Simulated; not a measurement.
NbAl₃ in space group I4/mmm (No. 139; Al on 2b, Al on 4d, Nb on 2a) at seven volumes, PBE in a plane-wave PAW code, shape and atoms relaxed at each. One row is withheld.

```tsv
V (Å³/atom)	P (GPa)
14.574	14.42
15.054	?
15.535	4.09
16.015	0.00
16.496	-3.51
16.976	-6.53
17.457	-9.11
```

Problem. Fit the shown pressures and predict the withheld one.

Solution. P = (3/2)B₀(x^(7/2) − x^(5/2))[1 + (3/4)(B′ − 4)(x − 1)] with x = (V₀/V)^(2/3). Least squares on the six rows gives V₀ = 16.015 Å³/atom, B₀ = 126 GPa, B′ = 4.09. At V = 15.054, x = 1.0421 and P = 8.85 GPa. The run itself gave 8.86 GPa.

The workflow started from a Materials Project entry (that database holds measured and hypothetical structures alike); the Crystallography Open Database copy checked does not list it. With Al and Nb taken as one species the cell has the higher symmetry I4/mmm, so it may be an ordered model of a mixed-site phase. Whether it is the stable phase at ambient conditions was not checked. The PBE relaxation kept the symmetry of its start; of distortions, only those at the zone centre were tested. The run is not spin-polarised.

Potentials: the later of the program's two PAW sets.
